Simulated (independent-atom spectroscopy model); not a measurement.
Calculated for a thin film: kinematic factor at the mean atomic weight, Rutherford cross section in the laboratory frame with L'Ecuyer screening, area = atoms × cross section. Energy loss, isotope splitting and nuclear resonances are left out, resolution is ideal, and atoms about as light as the ion give no peak. Conditions: 2 MeV ⁴He ions, scattering angle 170°.

Q: Every element of the compound shows at least one peak. Which elements are present, and in what ratio?

```
energy (keV)  relative intensity
         147                0.90
         725               100.0
```

In this model the signal per atom, relative to the largest, is 0.0719 for the peak at 147, 1.00 for the peak at 725.

A: LiO₈. Assignments: 147 Li, 725 O. Intensity over signal per atom gives Li 0.90/0.0719 ≈ 12, O 100.0/1.00 ≈ 100, in the ratio 1 : 8.
